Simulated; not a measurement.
Theory: DFT PBE, scalar-relativistic, plane waves, PAW. All cells share a 420 eV cutoff and Γ-centred k meshes spaced at most about 0.3 Å⁻¹ (about 0.25 or finer for metals, 2π included). No spin polarisation.

Formation energies are uncorrected and refer to the elements' standard structures at the same level.

Temperature and zero-point effects are left out. These runs have no spin–orbit coupling, which can matter for Bi.

The competitors are the elements and 5 reference phases of this chemical system (from databases or known types: In2Bi, In3Bi, In4Bi, In5Bi3, InBi), relaxed at the same level; other known phases may be missing.

Problem. Find a crystal containing In and Bi that lies within 0.1 eV/atom of the hull of database phases or under it, and is metallic.

Solution. In₃Bi₂, space group P-3m1 (No. 164), at 0.053 eV/atom against the elements, with no gap on its mesh. Around In on a site of symmetry 3m lie 9 In at 3.34–3.51 Å and 3 Bi at 3.42 Å; In on a site of symmetry -3m is surrounded by 12 In at 3.34–3.51 Å; Bi is surrounded by 3 In at 3.42 Å and 9 Bi at 3.51–3.66 Å.

```cif
data_structure
_symmetry_space_group_name_H-M 'P-3m1'
_symmetry_Int_Tables_number 164
_cell_length_a 3.5074
_cell_length_b 3.5074
_cell_length_c 13.8737
_cell_angle_alpha 90.000
_cell_angle_beta 90.000
_cell_angle_gamma 120.000
_cell_volume 147.80
loop_
_atom_site_label
_atom_site_type_symbol
_atom_site_symmetry_multiplicity
_atom_site_Wyckoff_symbol
_atom_site_fract_x
_atom_site_fract_y
_atom_site_fract_z
_atom_site_occupancy
In1 In 2 d 0.66667 0.33333 0.80889 1
In2 In 1 a 0.00000 0.00000 0.00000 1
Bi1 Bi 2 d 0.66667 0.33333 0.38998 1
```

The lowest competing mixture:

```csv
phase,space group,source,share of atoms,ΔE_f (eV/atom)
In,-,element,0.2000,-0.0017
InBi,P4/nmm (No. 129),Materials Project,0.8000,-0.006
```

The lowest database cell of In (-0.0017) lies slightly below the reference, hence the non-zero entry.

The candidate lies 58 meV/atom above it. The candidate matches no cell in the subsets of the Crystallography Open Database and the Materials Project at hand. It is metastable at best. Whether it is a true minimum wasn't tested by phonons. Other answers may fit too; this one was computed.
